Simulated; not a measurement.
TiO2:
Space group I4₁/amd, origin choice 1 (No. 141); a = 3.769 Å, b = 3.769 Å, c = 9.561 Å, α = 90.00°, β = 90.00°, γ = 90.00°

```csv
atom,site,symmetry,x,y,z
Ti,4a,-4m2,0.0000,0.0000,0.0000
O,8e,2mm.,0.0000,0.0000,0.2074
```
(The calculation used a cell of 6 atoms; values per cell refer to that cell.)

Relaxed with PBEsol.

Task: Decompose the optical modes at the zone centre into irreducible representations, and say which are infrared and Raman allowed.

Result: Point group 4/mmm: Γ_opt = A1g + A2u + 2B1g + B2u + 3Eg + 2Eu. Infrared: A2u, Eu. Raman: A1g, B1g, Eg.

Task: Assign frequencies (DFPT, the unnamed program at the PBEsol level (PAW); without the LO–TO term).

Result: Eg 134, Eg 168, Eu 228, A2u 329, B1g 373, Eu 419, B1g 490, A1g 512, B2u 538, Eg 619 cm⁻¹.

Subscripts of B labels follow the axes of the standard setting.

Space group I4_1/amd (anatase). The cell was relaxed with PBEsol under the symmetry of its start; phonons on a q-mesh show no instability. No spin polarisation was allowed.

Potentials: the earlier of the program's two PAW sets. The files were generated under PBE; for other functionals the program regenerates the frozen cores, and for LDA and PBEsol the local potential too.
